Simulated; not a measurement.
Starting cell, Mg3Sb2 (A-La2O3 type, space group P-3m1):

```xyz
5
Lattice="4.5508 0.0000 0.0000 -2.2754 3.9411 0.0000 0.0000 0.0000 7.1806" Properties=species:S:1:pos:R:3 pbc="T T T"
Sb     0.0000     2.6274     1.6096
Sb     2.2754     1.3137     5.5709
Mg     0.0000     0.0000     0.0000
Mg     0.0000     2.6274     4.5425
Mg     2.2754     1.3137     2.6381
```

In each cell atom 2 (Sb, nearest neighbour Mg at 2.822 Å; its periodic images, 4.6 Å or more away, move with it) moves by s·(0.577, 0.577, 0.577) (along Cartesian [111]), the rest being held.

All values below come from PBEsol (plane waves to 420 eV, PAW, scalar-relativistic). k mesh 10×10×6 (Γ-centred), Fermi-Dirac smearing 0.05 eV. The energy includes the smearing's −TS. Mg3Sb2 was relaxed with its symmetry unable to fall. Spin-orbit coupling is left out, though Sb is heavy. The zero of ΔE is the undisplaced structure.

The scan covers s from -0.280 to 0.280 Å in 11 points.

Question: Is the energy the same for displacements of ±0.280 Å, and if not, which side lies higher?

Answer: Not even: the negative side lies higher at ±0.280 Å. With its periodic images moving along, the atom's site symmetry in this cell is 3m..

Question: What is the force constant k = d²E/ds² of this move at s = 0?

Answer: 4.35 eV/Å².

(A displaced cell: forces are minus the slopes of the energy, force constants its curvatures, and phonons follow from these.)
